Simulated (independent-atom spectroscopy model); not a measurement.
Sm₂In₈Pd: ion backscattering

Material: Sm₂In₈Pd, density 8.257 g/cm³ (from a DFT-relaxed cell). Simulated ion backscattering from a thin film (Rutherford cross sections with L'Ecuyer screening, mean atomic weights, no energy loss or resonances); ideal resolution, and atoms about as light as the ion give no peak.

Conditions: 2 MeV ⁴He ions, scattering angle 120°.

```tsv
energy (keV)	assignment	relative intensity	kinematic factor	cross section (b/sr)
1786	Pd	11.0	0.8932	4.83
1801	In	100.0	0.9007	5.47
1846	Sm	39.9	0.9232	8.74
```
